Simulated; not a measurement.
Starting cell, ZrSe₂ (CdI2 type):

```yaml
crystal:
  lattice:
    - [3.78852, 0.00000, 0.00000]
    - [-1.89426, 3.28095, 0.00000]
    - [0.00000, 0.00000, 6.18210]
  atoms:
    - { symbol: Zr, position: [0.00000, 0.00000, 0.00000] }
    - { symbol: Se, position: [0.33333, 0.66667, 0.25371] }
    - { symbol: Se, position: [0.66667, 0.33333, 0.74629] }
```

Scan: atom 3 (Se, nearest neighbour Zr at 2.692 Å; its periodic images, 3.8 Å or more away, move with it) is displaced along Cartesian [110], direction (0.707, 0.707, 0.000) in Cartesian axes, by s. The other atoms stay.

The numbers are results of r2SCAN+rVV10 (plane waves to 500 eV, PAW, scalar-relativistic), not measurements. k mesh 8×8×5 (Γ-centred), Fermi-Dirac smearing 0.05 eV. E stands for the smeared free energy. F∥ is the force on the atom along that direction. ZrSe2 is run without spin polarisation. ZrSe2 was relaxed with its symmetry unable to fall. ΔE is measured from the undisplaced structure.

### Question
Give the computed ΔE (meV/cell) and F∥ (eV/Å) at s (Å) = -0.540, -0.432, -0.216, 0.216, 0.324, 0.432.

### Answer
```
s (Å)   ΔE (meV/cell)  F∥ (eV/Å)
------  -------------  ---------
-0.540            797      3.487
-0.432            474      2.513
-0.216            103      1.019
0.216              82     -0.723
0.324             176     -1.017
0.432             300     -1.273
```

(For displaced atoms, the force is minus the slope of the energy, and its curvature is a force constant, which sets phonon frequencies.)
